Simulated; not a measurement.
Crystals of one structure type (CsCl type) and one family of elements, relaxed and computed with DFT-r²SCAN with PAW potentials.

| crystal | V (Å³/atom) | gap (eV) |
|---|---|---|
| RbCl | 30.41 | ? |
| CsCl | 35.49 | 5.91 |
| CsBr | 40.41 | 5.19 |
| CsI | 49.01 | 4.51 |

Q: Fit a straight line to E_g against V and predict the withheld value.

A: Least squares on the 3 shown rows: E_g = -0.101 × V + (9.409), with a scatter of 0.10. For RbCl this gives 6.34. The run itself gave 5.76, outside the scatter: the line misses something about this case.

Not the usual ambient phase: RbCl, CsCl type. All cells were relaxed under the symmetry of their starts (and spin orders); stability against distortions was not tested throughout. Scalar-relativistic: spin–orbit coupling is off unless named, which matters more the heavier the elements.

Potentials: the later of the program's two PAW sets.
